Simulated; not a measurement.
Yb2Sn in space group P6_3/mmc (No. 194; Yb on 2a, Yb on 2d, Sn on 2c), a = b = 5.3239 Å, c = 6.8444 Å, α = β = 90.00°, γ = 120.00°.

Relaxed with r²SCAN.

### Question
Which orbitals make up the states near the Fermi level in r²SCAN (plane waves, PAW)?

### Answer
Within 0.5 eV of the Fermi level: Yb 4f 96 %. Projections are on Löwdin-orthogonalised atomic valence shells; empty p or d shells of many metals are not among them.

### Question
Tabulate the density of states.

### Answer
States/eV per cell of 6 atoms, in 0.25 eV bins, energy from the Fermi level.

```tsv
E (eV)	total	Yb 4f	Yb 5d	Sn 5p
-7.85	1.85	0.00	0.45	0.04
-7.60	3.28	0.01	0.99	0.06
-7.35	7.05	0.02	2.76	0.07
-7.10	1.06	0.00	0.46	0.00
-6.85	0.00	0.00	0.00	0.00
-6.60	0.00	0.00	0.00	0.00
-6.35	0.00	0.00	0.00	0.00
-6.10	0.00	0.00	0.00	0.00
-5.85	0.00	0.00	0.00	0.00
-5.60	0.00	0.00	0.00	0.00
-5.35	0.00	0.00	0.00	0.00
-5.10	0.00	0.00	0.00	0.00
-4.85	0.00	0.00	0.00	0.00
-4.60	0.00	0.00	0.00	0.00
-4.35	0.00	0.00	0.00	0.00
-4.10	1.08	0.00	0.37	0.39
-3.85	2.68	0.01	0.90	1.03
-3.60	3.44	0.02	1.23	1.35
-3.35	2.84	0.02	1.04	1.16
-3.10	2.55	0.02	0.90	1.09
-2.85	2.28	0.03	0.78	0.99
-2.60	1.76	0.03	0.57	0.80
-2.35	3.08	0.06	1.15	1.44
-2.10	5.31	0.15	2.07	2.60
-1.85	5.47	0.23	2.02	2.76
-1.60	5.28	0.36	2.08	2.58
-1.35	9.29	0.99	4.03	3.92
-1.10	2.07	0.33	0.74	0.89
-0.85	0.67	0.21	0.27	0.17
-0.60	1.63	0.92	0.50	0.11
-0.35	185.58	182.71	2.05	0.33
-0.10	37.39	35.18	1.24	0.81
0.15	1.72	0.56	0.83	0.21
0.40	2.71	0.39	1.74	0.32
0.65	3.89	0.31	2.82	0.36
0.90	5.89	0.28	4.57	0.40
1.15	7.26	0.23	5.96	0.38
1.40	5.27	0.14	4.39	0.26
1.65	5.68	0.12	4.40	0.32
1.90	2.76	0.06	1.87	0.27
2.15	5.82	0.10	4.16	0.51
2.40	5.68	0.08	4.06	0.49
2.65	4.00	0.04	2.99	0.26
2.90	7.76	0.06	5.75	0.60
3.15	5.37	0.04	3.86	0.44
3.40	7.69	0.04	5.62	0.41
3.65	6.42	0.03	4.37	0.53
```

The workflow started from an entry of the Crystallography Open Database (COD). Its standing as an ambient phase is unchecked. Symmetry was held in the r²SCAN relaxation; its stability against distortions is not shown here. The workflow began spin-polarised and lost its moments. The 4f shell is in the valence. No Hubbard U is applied. Axis ratios of metals converge slowly with the k-mesh, so a and c are less sure than the volume. Scalar-relativistic: spin–orbit coupling is off unless named, which matters more the heavier the elements.

Potentials: the later of the program's two PAW sets.
